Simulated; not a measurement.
SiO2:
```yaml
crystal:
  lattice:
    - [0.00000, 3.73036, 3.73036]
    - [3.73036, 0.00000, 3.73036]
    - [3.73036, 3.73036, 0.00000]
  atoms:
    - { symbol: Si, position: [0.75000, 0.75000, 0.75000] }
    - { symbol: Si, position: [0.50000, 0.50000, 0.50000] }
    - { symbol: O, position: [0.62500, 0.62500, 0.12500] }
    - { symbol: O, position: [0.62500, 0.12500, 0.62500] }
    - { symbol: O, position: [0.62500, 0.62500, 0.62500] }
    - { symbol: O, position: [0.12500, 0.62500, 0.62500] }
```

Cartesian axes are those of the cell as given.

Question: Give the high-frequency dielectric tensor and the Born effective charge tensors of the independent atoms from DFPT, plane-wave PAW PBE.

Answer: 
ε∞:
```
2.08  0.00  0.00
0.00  2.08  0.00
0.00  0.00  2.08
```
Z* of atom 1 (Si), rows: field, columns: displacement, in e:
```
3.50  0.00  0.00
0.00  3.50  0.00
0.00  0.00  3.50
```
Z* of atom 3 (O), rows: field, columns: displacement, in e:
```
-1.75  -0.75   0.75
-0.75  -1.75   0.75
 0.75   0.75  -1.75
```

Static charges for comparison (Bader): Si1 +3.32, O3 -1.66 e. Born charges measure polarisation by displacement and can exceed these by far.

Space group Fd-3m. This is a known high-temperature phase of the composition, computed here at zero pressure and temperature. The PBE relaxation kept the symmetry of its start. At this level the phase is dynamically unstable (imaginary phonons).

Potentials: the later of the program's two PAW sets.
